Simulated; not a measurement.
Generalised stacking fault of NbC (rock salt) on the {100} plane. The cell below holds the perfect crystal with the plane normal along z; tilting its third vector by the shift puts one fault into each cell, between planes 2.24 Å apart, at fixed cell height.

```
CELL_PARAMETERS angstrom
      3.16916     0.00000     0.00000
      0.00000     3.16916     0.00000
      1.58458     1.58458     6.72280
ATOMIC_POSITIONS crystal
  C  0.00000 0.00000 0.83333
  C  0.33333 0.33333 0.16667
  C  0.66667 0.66667 0.50000
  Nb 0.50000 0.50000 0.83333
  Nb 0.83333 0.83333 0.16667
  Nb 0.16667 0.16667 0.50000
```

In-plane vectors a = (3.169, 0.000) Å, b = (0.000, 3.169) Å, area 10.04 Å². The shift is s times the vector a (length 3.169 Å), so s = 1 restores the start. Atoms relax along the normal only. γ = [E(shift) − E(0)] / area.

All values below come from r2SCAN (plane waves to 500 eV, PAW, scalar-relativistic). k mesh 13×13×13 (Γ-centred), Fermi-Dirac smearing 0.05 eV. E is the zero-smearing estimate. With partly filled bands, the k mesh leaves noise in γ, roughly 0.02 J/m² as judged from a few cases. Faults lie only 6.7 Å apart, and holding the cell height raises γ above its relaxed value. NbC is run without spin polarisation. NbC was relaxed with its symmetry unable to fall. γ is measured from zero shift. The last digit holds for this mesh only.

```
s      γ (J/m²)
-----  --------
0.000      0.00
0.083      0.27
0.167      0.94
0.250      1.71
0.333      2.36
0.417      2.76
0.500      2.89
0.583      2.76
0.667      2.36
0.750      1.71
0.833      0.94
0.917      0.27
```

Problem. Does γ have a local minimum between the ends of the line, and at which s?

Solution. No computed point is one.

Problem. By a periodic cubic spline through the points, what shear stress does the steepest rise of γ from s = 0 correspond to?

Solution. 30 GPa. A slope of 1 mJ/m² per Å is 0.01 GPa.

(The slope of γ gives the shear force per area between the displaced halves; near zero shift its curvature is an elastic stiffness.)
